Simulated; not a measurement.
## LaNiI: balancing the decomposition

Method: DFT PBE, scalar-relativistic, plane waves, PAW. All cells share a 420 eV cutoff and Γ-centred k meshes spaced at most about 0.3 Å⁻¹ (about 0.25 or finer for metals, 2π included). Spin is collinear in cells that carry moments; the others ran without spin or lost their moments.

Formation energies are uncorrected and refer to the elements' standard structures at the same level.

Temperature and zero-point effects are left out. Weakly bound directions are ill-defined at this level, which has no dispersion term (LaI3 Cmcm). Spin–orbit coupling, which can matter for I, is left out. No Hubbard U is applied to the 3d shell of Ni. The reference form of I is held partly by dispersion forces, which this level lacks. The magnetic state reached may not be the lowest.

A trial structure of LaNiI (reached from: random cell; relaxed: space group P4/mmm (No. 123), a = 3.970 Å, c = 5.390 Å) has a formation energy of -0.422 eV/atom. At its composition the lowest mixture among the elements and 15 reference phases computed alike (others may be missing) consists of these:

```
          phase             source  ΔE_f (eV/atom)
    LaI3 (Cmcm)  Materials Project          -1.551
  La2Ni7 (R-3m)  Materials Project          -0.310
La2Ni2I (P-6m2)  Materials Project          -0.731
```

Task: Write the balanced decomposition and find its energy per atom, per formula unit and per mole of formula units.

Result: Balancing La, Ni and I gives 23 LaNiI → 5 LaI3 + La2Ni7 + 8 La2Ni2I. The left side holds 69 atoms, and the products take 20/69 (LaI3), 9/69 (La2Ni7) and 40/69 (La2Ni2I) of them. The mixture therefore lies at 20/69 × (-1.551) + 9/69 × (-0.310) + 40/69 × (-0.731) = -0.914 eV/atom. The reaction energy is -0.914 − (-0.422) = -0.492 eV/atom. Times 3 atoms that is -1.476 eV per LaNiI, and times 96.485 it is -142 kJ per mole of LaNiI. Decomposition is downhill, so the trial structure is unstable against this mixture.
